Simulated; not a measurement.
Values for one crystal, relaxed and computed with PBEsol (plane waves, PAW); other levels are named.

```yaml
volume_per_atom: 18.32 Å³
band_gap: 0.52 eV (direct)
Bulk modulus (Birch–Murnaghan fit): 1370 kbar
Hole effective mass with spin–orbit coupling: 0.19, 0.19, 4.2 mₑ (principal values)
electron_effective_mass: 0.82, 1.4, 1.4 mₑ (principal values)
valence_band_maximum: at M
Electron effective mass with spin–orbit coupling: 1.2, 1.7, 1.7 mₑ (principal values)
```

Q: Pick the material that matches.
A. PtS, P4_2/mmc (Pt on 2c, S on 2e)
B. Ag2S, Cmcm (Ag on 4c, Ag on 4b, S on 4c)
C. BeS, rock salt
D. BeS, zinc blende

A: A, PtS, P4_2/mmc (Pt on 2c, S on 2e)

The first step of the workflow began from a Materials Project structure, measured or hypothetical; the Crystallography Open Database files this formula in space group No. 131, but the cells were not matched. Its standing as an ambient phase is unchecked. The PBEsol relaxation kept the symmetry of its start; whether a distortion lowers the energy is not shown. The run is not spin-polarised. Scalar-relativistic: spin–orbit coupling is off unless named, which matters more the heavier the elements.

Potentials: the later of the program's two PAW sets.
